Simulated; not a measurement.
The relaxed structure here is a generated cell of Rh: the first start was made by placing the elements on the sites of a structure type, and the end was not matched to a known phase here, so it may be hypothetical. Known forms of Rh include space group No. 225.

A relaxed structure of Rh. Method: PBEsol (plane waves to 420 eV, PAW, scalar-relativistic).

```
CELL_PARAMETERS angstrom
      1.31839    -3.37595     0.00000
      1.31839     3.37595     0.00000
      0.00000     0.00000     6.61776
ATOMIC_POSITIONS crystal
  Rh 0.00000 0.00000 0.50000
  Rh 0.00000 0.00000 0.00000
  Rh 0.71545 0.28455 0.25000
  Rh 0.28455 0.71545 0.75000
```

Task: Determine the symmetry and give the standard cell with its independent sites.

Result: Space group Cmcm (No. 63); a = 2.637 Å, b = 6.752 Å, c = 6.618 Å, α = 90.00°, β = 90.00°, γ = 90.00°

| atom | site | symmetry | x | y | z |
|---|---|---|---|---|---|
| Rh | 4a | 2/m.. | 0.0000 | 0.0000 | 0.0000 |
| Rh | 4c | m2m | 0.0000 | 0.7155 | 0.2500 |

Task: Give the shortest distances between elements (the closest pairs, up to four, under 3.6 Å).

Result: Rh–Rh 2.54 Å.

```yaml
volume_per_atom: 14.73 Å³
band_gap: no gap (metallic)
Density of states at the Fermi level: about 1.6 states/eV/atom (0.05 eV Fermi–Dirac broadening, 19×19×7 k-mesh)
```

No spin polarisation in the result.

The run could not lose the symmetry of its start, so the end can be a saddle point.

It was reached from a disturbed copy of a I4₁/amd (No. 141) cell (AFLOW prototype A_tI4_141_a (A5, as in Sn)), against which it lies -0.10 eV/atom.
